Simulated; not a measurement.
GaSb:
```yaml
crystal:
  lattice:
    - [3.53649, 0.00000, 0.00000]
    - [0.00000, 3.53649, 0.00000]
    - [0.00000, 0.00000, 3.53649]
  atoms:
    - { symbol: Ga, position: [0.00000, 0.00000, 0.00000] }
    - { symbol: Sb, position: [0.50000, 0.50000, 0.50000] }
```

Relaxed with PBEsol. Special points in fractions of this cell's reciprocal vectors: Γ (0.000, 0.000, 0.000); X (0.000, 0.500, 0.000); M (0.500, 0.500, 0.000); R (0.500, 0.500, 0.500).

Task: List the band energies nearest the Fermi level at these points for PBEsol with spin–orbit coupling in a plane-wave PAW code.

Result: In eV from the Fermi level; about four levels below and three above (degenerate sets whole), none deeper than 8.9 eV; … stands for higher levels left out; points with the same levels are listed once.

```json
[
 {"k": "Γ", "below": "-0.23 -0.23 -0.23 -0.23", "above": "4.24 4.24 4.24 4.24"},
 {"k": "X", "below": "-8.02 -8.02", "above": "1.58 1.58 2.26 2.26"},
 {"k": "M", "below": "-4.95 -4.95 -4.81 -4.81", "above": "3.14 3.14 5.50 5.50"},
 {"k": "R", "below": "-0.60 -0.60 -0.60 -0.60", "above": "19.01 19.01 …"}
]
```

Space group Pm-3m (CsCl type). A made-up cell: these elements were put on the sites of a structure type; neither database checked (COD, Materials Project) lists it. It is not the phase usual at ambient conditions (space group No. 216). The cell was relaxed with PBEsol under the symmetry of its start. At this level the phase is mechanically unstable.

Potentials: the earlier of the program's two PAW sets. The files were generated under PBE; for other functionals the program regenerates the frozen cores, and for LDA and PBEsol the local potential too.
